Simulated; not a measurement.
WO₂ (rutile)

```
WO2
1.0
    4.95494     0.00000     0.00000
    0.00000     4.95494     0.00000
    0.00000     0.00000     2.67096
W O
2 4
Cartesian
  0.00000   0.00000   0.00000
  2.47747   2.47747   1.33548
  3.86604   3.86604   1.33548
  1.08890   1.08890   1.33548
  3.56637   1.38857   0.00000
  1.38857   3.56637   0.00000
```

The slice is a (-1 1 0) plane (indices of the conventional cell) through the point (0.220, 0.220, 0.500) (fractional), spanned by u = [001] and v = [110] in vectors of this cell: u (2.67 Å) and v (7.01 Å, at 90° to u). It covers one period; positions are fractions (u, v).

These are PBEsol (plane waves to 420 eV, PAW, scalar-relativistic) values and carry that method's errors. k mesh 10×10×17. Inside the PAW spheres the values are not all-electron values, and peaks at nuclei hang on which shells count as valence. Spin-orbit coupling is left out, though W is heavy. The relaxation of WO2 began in P2_1/c and ended in this group. This is one of several known forms of WO2; the measured ambient cells at hand have space group No. 14. WO2 is run without spin polarisation and with no Hubbard U. WO2 was relaxed with its symmetry unable to fall.

Problem. What is the ELF at the density minimum of the shortest W–O line in this plane (1.96 Å)?

Solution. 0.3.

Problem. What is the valence density on the shortest W–O line in this plane (1.96 Å), at its minimum between the atoms?

Solution. 0.92 e/Å³.

Problem. Sketch the valence electron density on this plane as a map.

Solution. 
```
|999977553322112233557799|
|887766553333333333556677|
|665555444455555544445555|
|444444446677777766444444|
|333344668888998888664433|
|333355778899889988775533|
|333355779988888899775533|
|333355778899889988775533|
|333344668888998888664433|
|444444446677887766444444|
|665555444455555544445555|
|887766553333333333556677|
|999977553322222233557799|
|999988553311111133558899|
|999977553311001133557799|
|888866442200000022446688|
|666655331100000011335566|
|554433221100000011223344|
|555544332211111122334455|
|777766443322222233446677|
|998888664433223344668888|
|889988775533333355778899|
|888899775533333355779988|
|889988775533333355778899|
|998888664433223344668888|
|777766553322222233556677|
|555544332211111122334455|
|554433221100000011223344|
|666644331100000011334466|
|887766442200000022446677|
|999977553311001133557799|
|999988553311111133558899|
```
Scale: ten equal steps from -0.95 (start of '0') to 0.88 (end of '9'), in the order '0123456789'. Values: log₁₀ of the valence density in e/Å³. The map has 12 points along u (two characters each, u = 0 at the left) and 32 along v (v = 0 in the bottom row). The scale is logarithmic, as a density can span decades between atoms and voids.
